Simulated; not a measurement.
## Notes on ScAu

```
Sc Au
1.0
     3.39782   -0.01759    0.00101
    -0.01759    3.33558   -0.00444
     0.00101   -0.00444    3.32286
Sc Au
1 1
Direct
  0.55069 0.44105 0.44689
  0.95524 0.98783 0.00389
```

Level: PBE, no spin polarisation; 420 eV; 5×5×5 Γ-centred mesh; fermi-dirac occupations (width 0.1 eV); the program, fixed geometry.

Task: Is it stable against the elements?

Result: -0.65 eV an atom against the elements' usual phases (free molecules for gases, crystals otherwise, with no correction for O₂ or N₂), so it is bound against them; other compounds may still compete. Relaxing would lower it.

Task: Which atom feels the largest force, and which way?

Result: The largest is on Sc1 (and as large on other atoms): 1.88 eV/Å, components (-1.42, 0.77, 0.96). It makes 163° with the line to a nearest neighbour, Au2 at 2.52 Å, pointing away from it.

Task: Is the cell too large or too small?

Result: The pressure is 11.6 GPa (compression positive), so with the atoms held at these fractions the cell would first expand; the forces are large, so a full relaxation may end otherwise. The principal stresses 6.2, 10.5, 17.9 GPa differ, so its shape would change too.

Task: What do density and ELF say about some of the short contacts?

Result: Sc–Au at 2.52 Å: least valence density 0.41 e/Å³ and ELF 0.20 there. These are pseudo-fields; inside the PAW spheres they differ from the all-electron ones.

Task: Metal or insulator?

Result: It is a metal, with about 1.4 states/eV a cell as the mean within 0.25 eV of the Fermi level, mostly Sc d (62 %).

Origin: a strained cell with displaced atoms, so it need not be a known compound. Caveats: the k mesh is coarse if the cell is a metal; atoms or cell far from equilibrium.

Timing: the run behind this (2 atoms in its input) took 9.6 s of wall time on 2 threads (processor not recorded). The program was a development build.
